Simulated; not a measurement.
Ta₃Sn (Fm-3m), relaxed with PBE (plane waves, PAW): a = b = c = 6.7106 Å, α = β = γ = 90.00°.

| Quantity | Value |
|---|---|
| ΔH_f (eV/atom) | 0.18 |
| B₀ by P(V) fit (GPa) | 174 |

The same phase is relaxed and computed with PBEsol in the same code. What are the cell and these values now?

a = 6.634 Å, b = 6.634 Å, c = 6.634 Å, α = 90.00°, β = 90.00°, γ = 90.00°.

- ΔH_f (eV/atom): 0.14
- B₀ by P(V) fit (GPa): 189

Constructed cells (a structure type filled with these elements, in neither database checked): Ta3Sn, Fm-3m (Sn on 4a, Ta on 4b, Ta on 8c). Unstable at this level: Ta3Sn, Fm-3m (Sn on 4a, Ta on 4b, Ta on 8c) with PBEsol. All cells were relaxed under the symmetry of their starts (and spin orders); stability against distortions was not tested throughout. Rows with no word on spin ran without spin polarisation. Scalar-relativistic: spin–orbit coupling is off unless named, which matters more the heavier the elements.

Potentials: the earlier of the program's two PAW sets. The files were generated under PBE; for other functionals the program regenerates the frozen cores, and for LDA and PBEsol the local potential too.

The program is a plane-wave DFT code.

Formation energies count from the lowest solids of the elements computed at the same level, not from gases.
